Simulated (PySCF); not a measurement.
A molecule has these computed properties:

```
Item                                                                                               Result
---------------------------------------------------------------------------------------------  ----------
mean static polarisability (PBE0/def2-TZVP, PySCF; gas phase, geometry B3LYP-D3(BJ)/def2-SVP)  68.2 bohr³
dipole moment (PBE0/def2-TZVP, PySCF; gas phase, geometry B3LYP-D3(BJ)/def2-SVP)                   2.05 D
highest occupied level (PBE/def2-TZVP, PySCF; gas phase, geometry B3LYP-D3(BJ)/def2-SVP)         -6.24 eV
orbital gap (PBE0/def2-TZVP, PySCF; gas phase, geometry B3LYP-D3(BJ)/def2-SVP)                    7.61 eV
orbital gap (PBE/def2-TZVP, PySCF; gas phase, geometry B3LYP-D3(BJ)/def2-SVP)                     5.12 eV
highest occupied level (PBE0/def2-TZVP, PySCF; gas phase, geometry B3LYP-D3(BJ)/def2-SVP)        -7.66 eV
dipole moment (PBE/def2-TZVP, PySCF; gas phase, geometry B3LYP-D3(BJ)/def2-SVP)                    2.05 D
mean static polarisability (PBE/def2-TZVP, PySCF; gas phase, geometry B3LYP-D3(BJ)/def2-SVP)   70.9 bohr³
```

Problem. Identify it.
A) C2H4N2OSi (SMILES N#C/N=C/O[SiH3])
B) C3H7NOSi (SMILES C[C@H]1OC=N[SiH2]1)
C) C3H6N2Si (SMILES CC1=NC=N[SiH2]1)
D) C2H8BeN2 (SMILES C[N](C)[Be][NH2])

Solution. B, C3H7NOSi (SMILES C[C@H]1OC=N[SiH2]1). The others differ: C2H8BeN2 (SMILES C[N](C)[Be][NH2]) has highest occupied level -4.77 eV (PBE/def2-TZVP, PySCF; gas phase, geometry PBE0-D3(BJ)/def2-SVP) and orbital gap 4.12 eV (PBE/def2-TZVP, PySCF; gas phase, geometry PBE0-D3(BJ)/def2-SVP); C2H4N2OSi (SMILES N#C/N=C/O[SiH3]) has orbital gap 4.39 eV (PBE/def2-TZVP, PySCF) and orbital gap 6.65 eV (PBE0/def2-TZVP, PySCF); C3H6N2Si (SMILES CC1=NC=N[SiH2]1) has orbital gap 2.82 eV (PBE/def2-TZVP, PySCF; gas phase, geometry PBE0-D3(BJ)/def2-SVP) and dipole moment 2.46 D (PBE/def2-TZVP, PySCF; gas phase, geometry PBE0-D3(BJ)/def2-SVP).
